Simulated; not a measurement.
Given:

CuI:
```
CuI
1.0
    0.00000     3.03946     3.03946
    3.03946     0.00000     3.03946
    3.03946     3.03946     0.00000
Cu I
1 1
Direct
  0.00000   0.00000   0.00000
  0.25000   0.25000   0.25000
```

This is the PBE-relaxed structure.

All from PBE (plane waves, PAW), unless another level is named. Give the static dielectric constant ε0 (ions relaxed, cell fixed).

8.08.

What about the electronic dielectric constant ε∞ (DFPT)?

6.37.

What about the Bader charges?

Cu +0.31, I -0.31 e.

Next, the Born charges (a third of the trace)?

Cu +1.11, I -1.11 e.

Space group F-43m (zinc blende). Symmetry was held in the PBE relaxation; phonons on a q-mesh show no instability. No spin polarisation was allowed. Spin–orbit coupling is left out wherever it is not named.

Potentials: the later of the program's two PAW sets.
